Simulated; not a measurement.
Simulated powder pattern, Fe Kα, λ = 1.93735 Å (kinematic, ideal powder, no thermal factors, no anomalous dispersion; the 30 strongest lines at most, above 1 %, up to 2θ = 90°):

```
2θ (°)  I/Imax (%)
------  ----------
34.87           78
40.49          100
45.52           18
50.15           16
58.59           57
70.03           89
73.64           19
77.19          6.7
80.68          8.6
87.58          1.8
```

The pattern belongs to a structure relaxed with the unnamed program at the HSE06 level (PAW).

**Question.** Which of these materials gives this?
A) Al2ZnTe4, I-4 (Al on 2d, Al on 2b, Zn on 2a, Te on 8g)
B) RuS2, Pa-3 (Ru on 4a, S on 8c)
C) ZnS, 4H polytype
D) VCu3S4, P-43m (V on 1a, Cu on 3d, S on 4e)

**Answer.** B, RuS2, Pa-3 (Ru on 4a, S on 8c)

**Question.** Give the lattice parameters.

**Answer.** a = 5.599 Å.

The cell was relaxed with HSE06 under the symmetry of its start. The run is not spin-polarised.

Potentials: the later of the program's two PAW sets.
